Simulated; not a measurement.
Consider the following.

GaN:
Space group P4₂/mnm (No. 136); a = 5.4702 Å, b = 5.4702 Å, c = 3.1831 Å, α = 90.00°, β = 90.00°, γ = 90.00°

| atom | site | symmetry | x | y | z |
|---|---|---|---|---|---|
| Ga | 4g | m.2m | 0.1794 | 0.1794 | 0.5000 |
| N | 4f | m.2m | 0.3175 | 0.3175 | 0.0000 |

This is the PBEsol-relaxed structure.

All from PBEsol in a plane-wave PAW code, unless another level is named. Estimate the static dielectric constant ε0 (ions relaxed, cell fixed).

10.7 (xx = yy), 8.94 (zz).

And the Born charges (a third of the trace)?

Ga +2.63, N -2.63 e.

Predict the electronic dielectric constant ε∞ (DFPT).

5.73 (xx = yy), 5.70 (zz).

Space group P4_2/mnm. The start of the workflow was typed in or built on a structure type; neither database checked (COD, Materials Project) lists it. It is not the phase usual at ambient conditions (space group No. 186, 216). Symmetry was held in the PBEsol relaxation; phonons on a q-mesh show no instability. Spin–orbit coupling is left out wherever it is not named.

Potentials: the later of the program's two PAW sets.
